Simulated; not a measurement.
SnPd$_{3}$:
```
CELL_PARAMETERS angstrom
      4.00159     0.00000     0.00000
      0.00000     4.00159     0.00000
      0.00000     0.00000     4.00159
ATOMIC_POSITIONS crystal
  Pd 0.00000 0.50000 0.50000
  Pd 0.50000 0.00000 0.50000
  Sn 0.00000 0.00000 0.00000
  Pd 0.50000 0.50000 0.00000
```

Relaxed with r²SCAN. Special points in fractions of this cell's reciprocal vectors: Γ (0.000, 0.000, 0.000); X (0.000, 0.500, 0.000); M (0.500, 0.500, 0.000); R (0.500, 0.500, 0.500).

### Question
List the band energies nearest the Fermi level at these points for r²SCAN with spin–orbit coupling in a plane-wave PAW code.

### Answer
In eV from the Fermi level; about four levels below and three above (degenerate sets whole), none deeper than 8.9 eV; points with the same levels are listed once.

| k | below | above |
|---|---|---|
| Γ | -0.07 -0.07 -0.07 -0.07 -0.07 -0.07 -0.07 -0.07 | 4.42 4.42 7.75 7.75 7.75 7.75 |
| X | -1.06 -1.06 -0.13 -0.13 | 4.01 4.01 4.37 4.37 |
| M | -1.23 -1.23 -1.05 -1.05 | 0.88 0.88 0.90 0.90 |
| R | -0.43 -0.43 -0.43 -0.43 | 0.88 0.88 0.97 0.97 |

Space group Pm-3m (Cu3Au type). The workflow started from an entry of the Crystallography Open Database (COD), which files this formula under 2 space groups. Whether it is the stable phase at ambient conditions was not checked. The r²SCAN relaxation kept the symmetry of its start; of distortions, only those at the zone centre were tested. No spin polarisation was allowed.

Potentials: the later of the program's two PAW sets.
